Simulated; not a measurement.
SnO:
```yaml
crystal:
  lattice:
    - [3.82844, 0.00000, 0.00000]
    - [0.00000, 3.82844, 0.00000]
    - [0.00000, 0.00000, 41.00000]
  atoms:
    - { symbol: Sn, position: [0.50000, 0.00000, 0.46987] }
    - { symbol: Sn, position: [0.00000, 0.50000, 0.41274] }
    - { symbol: O, position: [0.50000, 0.50000, 0.44134] }
    - { symbol: O, position: [0.00000, 0.00000, 0.44134] }
    - { symbol: Sn, position: [0.50000, 0.00000, 0.58726] }
    - { symbol: Sn, position: [0.00000, 0.50000, 0.53013] }
    - { symbol: O, position: [0.50000, 0.50000, 0.55866] }
    - { symbol: O, position: [0.00000, 0.00000, 0.55866] }
```
Free-standing layer in the xy plane with vacuum along z and no interaction between images.

Relaxed with PBE+D3(BJ). Independent particles, no excitons; A = (ω/c) L ε₂ for a thin sheet at normal incidence, 0.1 eV broadening, 8 × 8 × 1 k-mesh. The mesh is coarse for optics, so small peaks and dips between neighbouring energies may come from it.

### Question
Tabulate the absorbance from PBE+D3(BJ) (plane waves, PAW).

### Answer


| E (eV) | A xx (%) |
|---|---|
| 0.2 | 0.0 |
| 0.4 | 0.0 |
| 0.6 | 0.0 |
| 0.8 | 0.0 |
| 1.0 | 0.0 |
| 1.2 | 0.0 |
| 1.4 | 0.0 |
| 1.6 | 0.0 |
| 1.8 | 0.0 |
| 2.0 | 0.0 |
| 2.2 | 0.1 |
| 2.4 | 4.3 |
| 2.6 | 9.7 |
| 2.8 | 7.2 |
| 3.0 | 11.0 |
| 3.2 | 16.0 |
| 3.4 | 15.6 |
| 3.6 | 22.3 |
| 3.8 | 22.9 |
| 4.0 | 16.2 |
| 4.2 | 20.8 |
| 4.4 | 20.9 |
| 4.6 | 19.3 |
| 4.8 | 20.5 |
| 5.0 | 16.5 |
| 5.2 | 12.8 |
| 5.4 | 15.1 |
| 5.6 | 11.5 |
| 5.8 | 17.5 |
| 6.0 | 15.0 |
| 6.2 | 15.0 |
| 6.4 | 17.4 |
| 6.6 | 13.0 |
| 6.8 | 17.3 |
| 7.0 | 16.8 |
| 7.2 | 12.4 |
| 7.4 | 13.0 |
| 7.6 | 11.4 |
| 7.8 | 18.8 |
| 8.0 | 20.9 |

Space group P4/nmm (bilayer, started AA). The layer was typed in or built on a layer type; whether it exists free-standing was not checked. Symmetry was held in the PBE+D3(BJ) relaxation; its stability against distortions is not shown here. Scalar-relativistic: spin–orbit coupling is off unless named, which matters more the heavier the elements.

Potentials: the later of the program's two PAW sets.
